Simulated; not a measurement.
**CdSe with Sb replacing Se: do the settings matter for the field gradients?**

This input was run with an electronic-structure code:

```yaml
crystal:
  lattice:
    - [8.6, 0.0, 0.0]
    - [-4.3, 7.4478184726, 0.0]
    - [0.0, 0.0, 14.04]
  atoms:
    - { symbol: Cd, position: [0.1666666666, 0.3333333334, 0.0] }
    - { symbol: Cd, position: [0.1666666666, 0.3333333334, 0.5] }
    - { symbol: Cd, position: [0.1666666666, 0.8333333334, 0.0] }
    - { symbol: Cd, position: [0.1666666666, 0.8333333334, 0.5] }
    - { symbol: Cd, position: [0.6666666666, 0.3333333334, 0.0] }
    - { symbol: Cd, position: [0.6666666666, 0.3333333334, 0.5] }
    - { symbol: Cd, position: [0.6666666666, 0.8333333334, 0.0] }
    - { symbol: Cd, position: [0.6666666666, 0.8333333334, 0.5] }
    - { symbol: Cd, position: [0.3333333334, 0.1666666666, 0.25] }
    - { symbol: Cd, position: [0.3333333334, 0.1666666666, 0.75] }
    - { symbol: Cd, position: [0.3333333334, 0.6666666666, 0.25] }
    - { symbol: Cd, position: [0.3333333334, 0.6666666666, 0.75] }
    - { symbol: Cd, position: [0.8333333334, 0.1666666666, 0.25] }
    - { symbol: Cd, position: [0.8333333334, 0.1666666666, 0.75] }
    - { symbol: Cd, position: [0.8333333334, 0.6666666666, 0.25] }
    - { symbol: Cd, position: [0.8333333334, 0.6666666666, 0.75] }
    - { symbol: Sb, position: [0.1666666666, 0.3333333334, 0.1925] }
    - { symbol: Se, position: [0.1666666666, 0.3333333334, 0.6925] }
    - { symbol: Se, position: [0.1666666666, 0.8333333334, 0.1925] }
    - { symbol: Se, position: [0.1666666666, 0.8333333334, 0.6925] }
    - { symbol: Se, position: [0.6666666666, 0.3333333334, 0.1925] }
    - { symbol: Se, position: [0.6666666666, 0.3333333334, 0.6925] }
    - { symbol: Se, position: [0.6666666666, 0.8333333334, 0.1925] }
    - { symbol: Se, position: [0.6666666666, 0.8333333334, 0.6925] }
    - { symbol: Se, position: [0.3333333334, 0.1666666666, 0.4425] }
    - { symbol: Se, position: [0.3333333334, 0.1666666666, 0.9425] }
    - { symbol: Se, position: [0.3333333334, 0.6666666666, 0.4425] }
    - { symbol: Se, position: [0.3333333334, 0.6666666666, 0.9425] }
    - { symbol: Se, position: [0.8333333334, 0.1666666666, 0.4425] }
    - { symbol: Se, position: [0.8333333334, 0.1666666666, 0.9425] }
    - { symbol: Se, position: [0.8333333334, 0.6666666666, 0.4425] }
    - { symbol: Se, position: [0.8333333334, 0.6666666666, 0.9425] }
total_charge: 0.5
kpoints:
  mp_grid: { grid: [3, 3, 2] }
scf:
  occupations: { method: fermi_dirac, width: 0.01 }
  max_iter: 75
hamiltonian:
  xc: pbe
  pseudopotentials: { kind: paw }
output:
  forces: true
  stress: true
  populations: true
  efg: { quadrupole_moments_barn: { Sb: -0.543 }, contact_densities: true }
```

It converged. Of its output the block on the nuclei alone is shown, without the SCF iterations, energies, forces and stress (one atom of each set, the first 14 sets):

```
--- PAW observables at the nuclei: V_zz in 10²¹ V/m², potentials from the cell's mean, atoms counted from 1 ---
  atom   1  Cd V_zz =    -1.681414   η = 0.0000   by run symmetry: allowed
            electrostatic potential = -7704.431318 V   contact ρ = 1035921.445579 e/Å³
  atom   2  Cd V_zz =    +2.544197   η = 0.0000   by run symmetry: allowed
            electrostatic potential = -7704.407346 V   contact ρ = 1035910.248571 e/Å³
  atom   3  Cd V_zz =    +3.466963   η = 0.0606   by run symmetry: allowed
            electrostatic potential = -7704.413127 V   contact ρ = 1035910.124504 e/Å³
  atom   4  Cd V_zz =    +2.785379   η = 0.1480   by run symmetry: allowed
            electrostatic potential = -7704.436675 V   contact ρ = 1035910.302331 e/Å³
  atom   9  Cd V_zz =    +2.377171   η = 0.9280   by run symmetry: allowed
            electrostatic potential = -7704.194416 V   contact ρ = 1035926.765453 e/Å³
  atom  10  Cd V_zz =    +3.169637   η = 0.0018   by run symmetry: allowed
            electrostatic potential = -7704.488485 V   contact ρ = 1035910.242326 e/Å³
  atom  15  Cd V_zz =    +2.189239   η = 0.0000   by run symmetry: allowed
            electrostatic potential = -7704.303594 V   contact ρ = 1035910.104358 e/Å³
  atom  16  Cd V_zz =    +3.300093   η = 0.0000   by run symmetry: allowed
            electrostatic potential = -7704.492909 V   contact ρ = 1035909.948336 e/Å³
  atom  17  Sb V_zz =   -14.156447   η = 0.0000   by run symmetry: allowed   C_q = +185.8696 MHz
            electrostatic potential = -8407.030521 V   contact ρ = 1350068.297971 e/Å³
  atom  18  Se V_zz =    -0.350291   η = 0.0000   by run symmetry: allowed
            electrostatic potential = -4710.102993 V   contact ρ = 262876.505055 e/Å³
  atom  19  Se V_zz =    +6.187325   η = 0.7544   by run symmetry: allowed
            electrostatic potential = -4709.846563 V   contact ρ = 262878.607509 e/Å³
  atom  20  Se V_zz =    +0.379366   η = 0.7213   by run symmetry: allowed
            electrostatic potential = -4710.116423 V   contact ρ = 262876.598067 e/Å³
  atom  25  Se V_zz =    +1.947287   η = 0.8806   by run symmetry: allowed
            electrostatic potential = -4710.027397 V   contact ρ = 262877.278331 e/Å³
  atom  26  Se V_zz =    -1.337962   η = 0.1819   by run symmetry: allowed
            electrostatic potential = -4710.057276 V   contact ρ = 262877.245469 e/Å³
```

Task: Can these gradients be trusted, and how do they compare with a run on standard settings?

Result: No. Against the standard input the change is `total_charge`: -1 → 0.5; `scf.max_iter`: not typed → 75. A site carries the number of its first atom; V_zz in 10²¹ V/m².

```csv
site,atom,V_zz standard,η standard,V_zz here,η here
Cd1,1,-5.02,0.00,-1.68,0.00
Cd3,3,2.39,0.14,3.47,0.06
Cd4,4,3.55,0.13,2.79,0.15
Cd9,9,-7.75,0.76,2.38,0.93
Cd10,10,2.02,0.01,3.17,0.00
Sb,17,1.36,0.00,-14.16,0.00
Se18,18,-2.21,0.00,-0.35,0.00
Se19,19,-4.34,0.25,6.19,0.75
Se20,20,-2.42,0.13,0.38,0.72
Se25,25,-4.68,0.06,1.95,0.88
Se26,26,-3.08,0.30,-1.34,0.18
Se31,31,-2.23,0.00,-0.65,0.00
```

The largest change of V_zz along a kept axis is on Sb, from 1.36 to -14.16. In per cent, |V_zz| changes by -66 to +57 on Cd, -84 to -71 on Se (all sites that start above 2, bar those whose gradient vanishes or changes sign or whose main axis turns by over 40°). On Se19, Cd4 V_xx and V_yy change places (or their axes turn by over 50°), so the two values of η hide a larger change. V_zz changes sign on Se19 (same axis), Sb (same axis). On Cd9, Se25, Se26, Se20 the largest principal value lies along another axis in the second run, so the two V_zz can't be compared directly. The table leaves out 4 of the 16 sites, with |V_zz| up to 4.01; their tensors move by 1.82 at most along any direction. The statements above cover all sites. The changed cell holds a charge of +0.5 on a uniform background, so it isn't the same centre. At these positions the changed run has forces up to 1.0 eV/Å, so its atoms aren't at their own equilibrium. SCF iterations: 13 and 18. The changed input holds a charge that the system can't hold, so its numbers aren't properties of the crystal.

On the reference run: The run isn't spin-polarised, and a state with spin may lie lower. The defect repeats with the cell of 32 atoms, so it feels its images: sites between two images don't show the values beside a lone defect, and zeros or small values of η there can come from the images' arrangement. Cd and Se carry a gradient in the pure host already, so the values there aren't the defect's effect alone. A uniform background compensates the cell's charge. The defect cell has no gap above 0.1 eV on its mesh, so the values can hang on the smearing and the k-mesh. Without spin–orbit coupling (the program notes it for Cd and Sb) the gradients can shift by some per cent, and by up to a factor of two, as the program warns. With these PAW files V_zz is typically within 2 to 3 % of all-electron values, but misses above 10 % occur on Sb. The neighbours have not yet relaxed around the defect (largest force 0.61 eV/Å), so a real crystal will differ.

Cost: of two timed runs behind this (inputs of 32 atoms), the shorter took 2.2 min of wall time and the longer 2.6 min, on 4 threads of Arm Neoverse V1. Launch command: `dft run input.yaml --threads 4 --pin off --max-ram 8192MiB --backend cpu --events-out ev --progress --plain --runs-dir out`. The machines were shared, and the program was a development build.
